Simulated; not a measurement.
MnN4Si2:
```
CELL_PARAMETERS angstrom
      2.89253     0.00000     0.00000
      0.00000     4.99394     0.00000
      0.00000     0.00000    39.00000
ATOMIC_POSITIONS crystal
  N  0.50000 0.83083 0.41581
  Si 0.00000 0.66451 0.42867
  N  0.00000 0.66589 0.47310
  Mn 0.00000 0.00000 0.50000
  N  0.50000 0.83411 0.52690
  Si 0.50000 0.83549 0.57133
  N  0.00000 0.66917 0.58419
  N  0.00000 0.33083 0.41581
  Si 0.50000 0.16451 0.42867
  N  0.50000 0.16589 0.47310
  Mn 0.50000 0.50000 0.50000
  N  0.00000 0.33411 0.52690
  Si 0.00000 0.33549 0.57133
  N  0.50000 0.16917 0.58419
```
The run is spin-polarised.
The layer is periodic in x and y and isolated along z.

Relaxed with r²SCAN+D4.

### Question
All from r²SCAN+D4 (plane waves, PAW), unless another level is named. Give the net moment.

### Answer
0.00 μB per atom.

### Question
Next, the magnetic order?

### Answer
antiferromagnetic.

### Question
Give the Bader charges.

### Answer
N -2.37 to -1.68, Si +3.18, Mn +1.74 e.

Space group C2/m (MA2Z4 (octahedral core, outer Z over the far inner Z)-type). The layer was typed in or built on a layer type; whether it exists free-standing was not checked. Symmetry was held in the r²SCAN+D4 relaxation, as lowered by the spin order; its stability against distortions is not shown here. The final state is antiferromagnetic, chosen from 2 collinear starts compared on coarse meshes (ties went to the first, and starts can fall back to one state), not a proven ground state. Other orbital occupations within this spin state were not tried. No Hubbard U is applied.

Potentials: the later of the program's two PAW sets.
